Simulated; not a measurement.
Input file for the program:

Input:
```yaml
crystal:
  lattice:
    - [0.0, 1.7594407565, 1.7594407565]
    - [1.7594407565, 0.0, 1.7594407565]
    - [1.7594407565, 1.7594407565, 0.0]
  atoms:
    - { symbol: Ni, position: [0.0, 0.0, 0.0] }
kpoints:
  mp_grid: { grid: [20, 20, 20] }
  band_path:
    path:
      - [[0.0, 0.0, 0.0], [0.5, 0.0, 0.5], [0.625, 0.25, 0.625]]  # Γ-X-U
      - [[0.375, 0.375, 0.75], [0.0, 0.0, 0.0], [0.5, 0.5, 0.5], [0.5, 0.25, 0.75], [0.5, 0.0, 0.5]]  # K-Γ-L-W-X
    npoints: 18
basis: { xc_grid: 2 }
hamiltonian:
  xc: pbe
  pseudopotentials: { paw: { folder: ./paw }, kind: paw }
magnetization: { spin_polarized: true }
scf:
  n_extra_bands: 9
  convergence: { dr2_threshold: 0.0000000001 }
  occupations: { method: gaussian, width: 0.1 }
checkpoint: { write: metal.run }
output:
  forces: true
  stress: true
  eigenvalues: true
  cutoff_correction: 700 eV
  dos:
    e_range: [-15.0, 12.0]
    de: 0.05
    nscf_kmesh: { grid: [30, 30, 30] }
    projected: { site_lists: { cell: [Ni] } }
```

Output (shortened):

```
Pseudopotential: Ni, paw, valence charge 18
Functional definition: PBE
Crystal: 1 atoms, lattice volume = 10.893 Å³
Basis set: ecut = 420 eV, 181 PW (Γ), exchange–correlation on 36×36×36 points (8 copies of the dense FFT grid, shifted against one another)
Bands: 18, of which v1, the nominal top of the filled ones, is band 9 counted from 1 (8 counted from 0)
Symmetry: 48 space group operations
Space group: Fm-3m (ITA 225), of the structure as read, at distance tolerance 2.2e-5 Å
k-points: 256 of 8000
SCF iter   1: F=—  HF=-5839.129205 eV  |F-HF|=—  |Δ(HF+E_count)|=         —  Δρ=1.05e-1 (↑1.05e-2 ↓1.05e-1)  dr2=7.42e-1  dr2_m=2.59e-1  M=0.841 μB ∫|m|=0.901 μB  β_m=0.30  ethr=3.10e-3  ⟨swp⟩=4.1  Hψ=37787  notcnv=0
Mixer restart at iter 1: flushing history
preconditioner: auto → none
SCF iter   2: F=—  HF=-5838.970675 eV  |F-HF|=—  |Δ(HF+E_count)|=   1.59e-1  Δρ=4.91e-2 (↑4.91e-2 ↓1.92e-2)  dr2=2.34e-1  dr2_m=2.67e-2  M=0.711 μB ∫|m|=0.776 μB  β_m=0.27  ethr=3.10e-3  ⟨swp⟩=2.1  Hψ=16157  notcnv=0  defer=1695
SCF iter   3: F=—  HF=-5839.199538 eV  |F-HF|=—  |Δ(HF+E_count)|=   2.29e-1  Δρ=1.90e-2 (↑1.90e-2 ↓1.14e-2)  dr2=6.54e-3  dr2_m=1.96e-2  M=0.712 μB ∫|m|=0.782 μB  β_m=0.43  ethr=1.30e-3  ⟨swp⟩=2.6  Hψ=14810  notcnv=0  defer=1686
SCF iter   4: F=—  HF=-5839.597206 eV  |F-HF|=—  |Δ(HF+E_count)|=   3.98e-1  Δρ=1.19e-2 (↑1.12e-2 ↓1.19e-2)  dr2=3.40e-2  dr2_m=5.49e-4  M=0.667 μB ∫|m|=0.748 μB  β_m=0.71  ethr=3.63e-5  ⟨swp⟩=2.0  Hψ=17855  notcnv=0  defer=1616
SCF iter   5: F=—  HF=-5839.726509 eV  |F-HF|=—  |Δ(HF+E_count)|=   1.29e-1  Δρ=6.67e-3 (↑6.67e-3 ↓5.91e-3)  dr2=4.77e-5  dr2_m=3.92e-3  M=0.635 μB ∫|m|=0.729 μB  β_m=0.62  ethr=3.63e-5  ⟨swp⟩=2.0  Hψ=18575  notcnv=0  defer=1469
SCF iter   6: F=—  HF=-5839.728993 eV  |F-HF|=—  |Δ(HF+E_count)|=   2.48e-3  Δρ=4.10e-3 (↑1.89e-3 ↓4.10e-3)  dr2=3.79e-4  dr2_m=8.76e-4  M=0.640 μB ∫|m|=0.731 μB  β_m=0.53  ethr=2.65e-7  ⟨swp⟩=2.2  Hψ=16598  notcnv=0  defer=1088
SCF iter   7: F=—  HF=-5839.729158 eV  |F-HF|=—  |Δ(HF+E_count)|=   1.64e-4  Δρ=2.57e-4 (↑2.57e-4 ↓1.58e-4)  dr2=1.11e-5  dr2_m=3.01e-7  M=0.638 μB ∫|m|=0.730 μB  β_m=0.64  ethr=2.65e-7  ⟨swp⟩=2.0  Hψ=13916  notcnv=0  defer=1032
SCF iter   8: F=—  HF=-5839.729159 eV  |F-HF|=—  |Δ(HF+E_count)|=   9.48e-7  Δρ=3.20e-5 (↑3.20e-5 ↓2.74e-5)  dr2=1.88e-7  dr2_m=4.72e-9  M=0.638 μB ∫|m|=0.730 μB  β_m=0.82  ethr=6.14e-8  ⟨swp⟩=2.2  Hψ=11195  notcnv=0  defer=1032
SCF iter  12: F=-5839.729159 eV  HF=-5839.729159 eV  |F-HF|=1.82e-12  |Δ(HF+E_count)|=  1.82e-12  Δρ=5.43e-8 (↑5.34e-9 ↓5.43e-8)  dr2=1.81e-13  dr2_m=7.78e-14  M=0.638 μB ∫|m|=0.730 μB  ethr=1.00e-12  ⟨swp⟩=6.1  Hψ=37663  notcnv=0
SCF 1 converged in 12 iterations: F = -5839.729159 eV  dr2 = 1.81e-13
NSCF: frozen V_eff on 110 k-points
NSCF: frozen V_eff on 752 k-points
SCF converged after 12 iterations
Magnetization: 0.6382 μB (9.3191 up, 8.6809 down)
Absolute magnetization: 0.7312 μB (∫|ρ↑−ρ↓|, with the PAW one-centre terms)
Spin contamination: 0.0072 ħ² per cell (⟨S²⟩ above its minimum at these occupations)
Per-site moments (μB) at R_I (Å): [(0.6774999954554862, 1.02639280426414)]
Free energy (F): -5839.729159 eV
Harris-Foulkes:  -5839.729159 eV  (|F-HF|=1.82e-12)
Internal energy: -5839.720624 eV  (E = F + TS)
E sigma→0 (E₀):  -5839.724891 eV
Entropy (-TS):   -0.008534 eV (-8.534 meV/atom)
Estimated correction to a cutoff of 700 eV: -0.004560 eV
Fermi energy:    17.930647 eV
--- Per-component energies (eV) ---
  E_band       = -288.959290
  E_kinetic    = 339.162788
  E_local      = -2738.717812  (includes V_loc(G=0)·N_el)
  E_nonlocal   = -117.618926
  E_hartree    = 1485.850374
  E_xc         = -112.858154
  E_vxc        = -145.614281  (∫ρ·V_xc dr)
  E_paw        = -1656.135859  (= ΣΔE_a)
  E_vpaw       = -597.872848  (= ΣTr[D̂ρ^β])
  E_aug_tail   = 0.001072  (compensation charges beyond the density's cutoff)
  E_ewald      = -3039.404108
  E_smearing   = -0.008534  (= −TS)
  E_closure    =  0.000000  (closes the sum)
  Σ components = -5839.729159   (vs F -5839.729159, Δ=0.00e0)
  [band-id]    e_kinetic+e_local+e_nonlocal+2·e_hartree+e_vxc+e_vpaw+e_augmentation_tail = -288.959257   (vs E_band -288.959290, Δ=3.32e-5)
--- Forces (eV/Å), atoms counted from 1 ---
  atom   1  Ni     0.00000000     0.00000000     0.00000000
  max |Σ_I F_I| component: 0.0 eV/Å
--- Stress (GPa, compression-positive) ---
        0.000986       0.000000       0.000000
        0.000000       0.000986       0.000000
        0.000000       0.000000       0.000986
  P = ⅓ Tr σ = 0.0010 GPa (0.010 kbar)
--- Band table (eV; the first three rows and the last of 512) ---
  k-point 0 ↑: bands = ["-85.7543", "-46.0139", "-46.0139", "-46.0139", "8.8103", "15.4572", "15.4572", "15.4572", "16.6499", "16.6499", "41.4168", "45.3257", "45.3257", "45.3257", "47.8482", "47.8482", "47.8482", "51.1650"]
  k-point 1 ↑: bands = ["-85.7534", "-46.0193", "-46.0147", "-46.0147", "8.9083", "15.4317", "15.4795", "15.4795", "16.6403", "16.6403", "41.1176", "43.9290", "45.0481", "45.0481", "48.2330", "48.2330", "48.8242", "51.9017"]
  k-point 2 ↑: bands = ["-85.7510", "-46.0349", "-46.0170", "-46.0170", "9.1990", "15.3609", "15.5399", "15.5399", "16.6179", "16.6179", "39.6697", "42.7082", "44.4996", "44.4996", "49.0594", "49.0594", "49.2401", "54.2656"]
  k-point 255 ↓: bands = ["-84.8546", "-45.3288", "-45.3288", "-45.2658", "14.5068", "15.4325", "15.4325", "17.1566", "18.3292", "25.7498", "25.7498", "27.9787", "29.0408", "48.0027", "48.0027", "50.3234", "55.2471", "66.9515"]
```

Cost: around 14 core-seconds (rough) on shared cores.

The PBE relaxation kept the symmetry of its start. The run started spin-polarised, from a moment on Ni that is left out of the input above. The final state is ferromagnetic, chosen from 3 collinear starts compared on coarse meshes (ties went to the first, and starts can fall back to one state), not a proven ground state. Textbook magnetic order: ferromagnetic.

Potentials: the earlier of the program's two PAW sets.

The program is a plane-wave DFT code.
